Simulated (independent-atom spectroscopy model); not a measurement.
# X-ray reflectivity of La / MoSe₂ / Ir / In₂O₃ / GaN

Calculated: specular X-ray reflectivity by Parratt recursion with Névot-Croce roughness and Henke factors; no beam divergence or background; θ is the grazing angle of incidence, not 2θ. Photon energy 8047.8 eV; layers from the top.

| layer | density (g/cm³) | thickness (nm) | roughness of its top (nm) |
| --- | --- | --- | --- |
| La | 5.8 | 7.15 | 0.83 |
| MoSe₂ | 6.27 | 3.52 | 0.69 |
| Ir | 22.32 | 17.2 | 0.56 |
| In₂O₃ | 7.11 | 6.57 | 0.94 |
| GaN | 6.15 | substrate | 0.12 |

(θ (°), log₁₀ R): (0.080, -0.04), (0.110, -0.05), (0.140, -0.07), (0.170, -0.09), (0.200, -0.11), (0.230, -0.14), (0.260, -0.17), (0.290, -0.21), (0.320, -0.27), (0.350, -0.35), (0.380, -0.47), (0.410, -0.59), (0.440, -0.59), (0.470, -0.45), (0.500, -0.34), (0.530, -0.31), (0.560, -0.35), (0.590, -0.50), (0.620, -0.85), (0.650, -1.35), (0.680, -1.35), (0.710, -1.41), (0.740, -1.62), (0.770, -2.04), (0.800, -2.21), (0.830, -1.85), (0.860, -1.71), (0.890, -1.80), (0.920, -2.12), (0.950, -2.58), (0.980, -2.74), (1.010, -2.62), (1.040, -2.59), (1.070, -2.65), (1.100, -2.72), (1.130, -2.83), (1.160, -2.99), (1.190, -3.14), (1.220, -3.11), (1.250, -2.95), (1.280, -2.85), (1.310, -2.87), (1.340, -3.05), (1.370, -3.37), (1.400, -3.77), (1.430, -3.85), (1.460, -3.67), (1.490, -3.55), (1.520, -3.53), (1.550, -3.61)

The reflectivity stays below one half from 0.35° on. Away from its ends the grid shows 5 minima deeper than 0.02 in log₁₀ R, and log₁₀ R is -3.6 at 1.55°.
